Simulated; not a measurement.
TaSi2:
Space group P6₂22 (No. 180); a = b = 4.780 Å, c = 6.554 Å, α = β = 90.00°, γ = 120.00°

```tsv
atom	site	symmetry	x	y	z
Ta	3c	222	0.5000	0.0000	0.0000
Si	6i	..2	0.1582	0.3164	0.0000
```

Relaxed with r²SCAN in a plane-wave PAW code. Indices refer to the conventional cell of P6_222, a = b = 4.7799 Å, c = 6.5538 Å, α = β = 90.00°, γ = 120.00°.

Problem. Simulate the powder diffraction pattern (Cu Kα, λ = 1.54184 Å; lines above 1 %) up to 2θ = 90°.

Solution. Simulated powder pattern, Cu Kα, λ = 1.54184 Å (kinematic, ideal powder, no thermal factors, no anomalous dispersion; the 30 strongest lines at most, above 1 %, up to 2θ = 90°):

```csv
2θ (°),d (Å),I/Imax (%),hkl
21.47,4.140,15,(1 0 -1 0)
25.45,3.500,100,(1 0 -1 1)
34.92,2.569,46,(1 0 -1 2)
37.64,2.390,11,(1 1 -2 0)
40.16,2.245,75,(1 1 -2 1)
41.33,2.185,26,(0003)
43.74,2.070,28,(2 0 -2 0)
47.03,1.932,4.4,(1 0 -1 3)
47.06,1.931,48,(1 1 -2 2)
57.12,1.612,6.7,(1 1 -2 3)
59.04,1.565,3.4,(2 1 -3 0)
60.80,1.523,9.9,(1 0 -1 4)
60.87,1.522,19,(2 1 -3 1)
61.74,1.503,21,(2 0 -2 3)
66.19,1.412,15,(2 1 -3 2)
67.93,1.380,2.1,(3 0 -3 0)
69.57,1.351,15,(1 1 -2 4)
69.63,1.350,15,(3 0 -3 1)
74.61,1.272,3.5,(2 1 -3 3)
74.63,1.272,12,(3 0 -3 2)
76.18,1.250,5.2,(1 0 -1 5)
80.35,1.195,12,(2 2 -4 0)
82.72,1.167,2.5,(3 0 -3 3)
84.26,1.149,9.3,(1 1 -2 5)
85.89,1.132,7.6,(2 1 -3 4)
85.95,1.131,8.0,(3 1 -4 1)
89.78,1.092,3.1,(0006)
```

The cell was relaxed with r²SCAN under the symmetry of its start. No spin polarisation was allowed. Scalar-relativistic: spin–orbit coupling is off unless named, which matters more the heavier the elements.

Potentials: the later of the program's two PAW sets.
